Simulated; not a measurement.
MoAs4Ge2:
```
CELL_PARAMETERS angstrom
      3.68825     0.00000     0.00000
     -1.84413     3.19412     0.00000
      0.00000     0.00000    47.00000
ATOMIC_POSITIONS crystal
  As 0.33333 0.66667 0.39172
  Ge 0.66667 0.33333 0.41677
  As 0.66667 0.33333 0.46881
  Mo 0.00000 0.00000 0.50000
  As 0.66667 0.33333 0.53119
  Ge 0.66667 0.33333 0.58323
  As 0.33333 0.66667 0.60828
```
The layer is periodic in x and y and isolated along z.

In-plane strain on the PBE-relaxed layer, atoms relaxed; DFT-PBE with PAW potentials. Band edges on the k-mesh, from the upper vacuum level. Strained cells keep their symmetry and size, so buckling under compression is not allowed; words on stability below refer to the unstrained layer.

| strain x / y (%) | ΔE (meV/atom) | tension xx (N/m) | tension yy (N/m) | thickness (Å) | VBM (eV) | CBM (eV) |
|---|---|---|---|---|---|---|
| -2 / -2 | 9.3 | -4.59 | -4.59 | 10.28 | -4.88 | -4.27 |
| -1 / 0 | 0.9 | -1.67 | -0.51 | 10.20 | -4.99 | -4.45 |
| 0 / 0 | 0.0 | 0.00 | 0.00 | 10.18 | -4.97 | -4.50 |
| 1 / 0 | 0.8 | 1.58 | 0.52 | 10.16 | -4.95 | -4.55 |
| 2 / 2 | 8.7 | 3.95 | 3.95 | 10.09 | -4.91 | -4.70 |

Space group P-6m2 (MA2Z4 (prismatic core, outer Z over the empty site)-type). The layer was typed in or built on a layer type; whether it exists free-standing was not checked. The PBE relaxation kept the symmetry of its start; its stability against distortions is not shown here. The run is not spin-polarised. Spin–orbit coupling is left out wherever it is not named.

Potentials: the later of the program's two PAW sets.

Edges and masses are those of Kohn–Sham bands, whose gap is no quasiparticle gap.
